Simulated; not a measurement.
B₂CO in space group P-4m2 (No. 115; B on 2g, C on 1a, O on 1c) at seven volumes, DFT-PBEsol with PAW potentials, shape and atoms relaxed at each. One row is withheld.

```
V (Å³/atom)  P (GPa)  gap on the k-mesh (eV)
-----------  -------  ----------------------
5.810          33.08                    1.63
6.001          20.44                    1.61
6.193           9.49                    1.59
6.384          -0.01                    1.57
6.576          -8.25                    1.55
6.767              ?                       ?
6.959         -21.64                    1.48
```

Task: Fit the shown pressures and predict the withheld one.

Result: Third-order Birch–Murnaghan: P = (3/2)B₀(x^(7/2) − x^(5/2))[1 + (3/4)(B′ − 4)(x − 1)] with x = (V₀/V)^(2/3). Least squares on the six rows gives V₀ = 6.384 Å³/atom, B₀ = 294.7 GPa, B′ = 3.72. At V = 6.767, x = 0.9619 and P = -15.40 GPa. The run itself gave -15.42 GPa.

Task: Do the same for the gap.

Result: A parabola in y = ln(V/V₀) gives E_g = 1.57 + (-0.8)y + (-2)y² eV; at y = 0.0583 that is 1.51 eV. The run gave 1.52 eV.

The start of the workflow was typed in or built on a structure type; neither database checked (COD, Materials Project) lists it. Whether it is the stable phase at ambient conditions was not checked. The PBEsol relaxation kept the symmetry of its start; its stability against distortions is not shown here.

Potentials: the earlier of the program's two PAW sets. The files were generated under PBE; for other functionals the program regenerates the frozen cores, and for LDA and PBEsol the local potential too.
